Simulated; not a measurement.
**Relaxing Pt3Pb**

Method: DFT PBEsol, scalar-relativistic, plane waves, PAW. Settings: 420 eV cutoff, 10×10×10 k-mesh, Gaussian smearing of 0.10 eV, no spin polarisation.

What was changed: relaxed at 12 GPa.

Spin–orbit coupling is left out, which can shift energies with elements as heavy as these.

Other phases may be more stable at this pressure.

Command:

```bash
dft run input.yaml --threads 1 --pin off --max-ram 2560MiB --backend cpu --events-out ev --progress --plain --runs-dir out
```

Input:

```yaml
crystal:
  lattice:
    - [3.9967992988, 0.0, 0.0]
    - [0.0, 3.9967992988, 0.0]
    - [0.0, 0.0, 3.9967992988]
  atoms:
    - { symbol: Pt, position: [0.0, 0.5, 0.5] }
    - { symbol: Pt, position: [0.5, 0.0, 0.5] }
    - { symbol: Pt, position: [0.5, 0.5, 0.0] }
    - { symbol: Pb, position: [0.0, 0.0, 0.0] }
basis:
  ecutwfc: 420
kpoints:
  mp_grid: { grid: [10, 10, 10] }
hamiltonian:
  xc: pbesol
scf:
  occupations: { method: gaussian, width: 0.1 }
output:
  forces: true
  stress: true
  eigenvalues: true
  write_density: true
  write_potential: true
  elf: true
  volumetric_format: npy
relax:
  adjacent_minimum: "off"
  f_tol: 0.008
  max_steps: 50
  cell: { stress_tol: 0.08, p_target: 12.0 }
```

F is the free energy. Steps run on the plane waves of an earlier cell, but the last one, and at times one on the way, on a freshly chosen basis, so a repeated geometry can differ a little in energy. The relaxation lowers the enthalpy F + PV at the target pressure, so F itself can rise.

Steps:

```tsv
step	F − F(1) (eV)	largest force component (eV/Å)	V (Å³/atom)	P (GPa)
1	0.0000	0.000	15.962	12.49
2	-0.0313	0.000	16.070	10.68
3	-0.0089	0.000	15.991	11.99
4	-0.0090	0.000	15.991	11.99
```

Relaxed structure:

```cif
data_structure
_symmetry_space_group_name_H-M 'P 1'
_symmetry_Int_Tables_number 1
_cell_length_a 3.9992
_cell_length_b 3.9992
_cell_length_c 3.9992
_cell_angle_alpha 90.000
_cell_angle_beta 90.000
_cell_angle_gamma 90.000
_cell_volume 63.96
loop_
_atom_site_label
_atom_site_type_symbol
_atom_site_fract_x
_atom_site_fract_y
_atom_site_fract_z
_atom_site_occupancy
Pt1 Pt 0.00000 0.50000 0.50000 1
Pt2 Pt 0.50000 0.00000 0.50000 1
Pt3 Pt 0.50000 0.50000 0.00000 1
Pb1 Pb 0.00000 0.00000 0.00000 1
```

Symmetry: Pm-3m, No. 221, cubic system. Conventional cell: a = 3.999 Å, b = 3.999 Å, c = 3.999 Å, α = 90.00°, β = 90.00°, γ = 90.00°. Pt (site symmetry 4/mmm) has 8 Pt at 2.83 Å and 4 Pb at 2.83 Å as nearest neighbours. Pb (site symmetry m-3m) is surrounded by 12 Pt at 2.83 Å.

The run converged. The run took 24 s on 1 thread of Intel(R) Xeon(R) Platinum 8488C (Sapphire Rapids), with other jobs on the host, peak memory 0.48 GiB.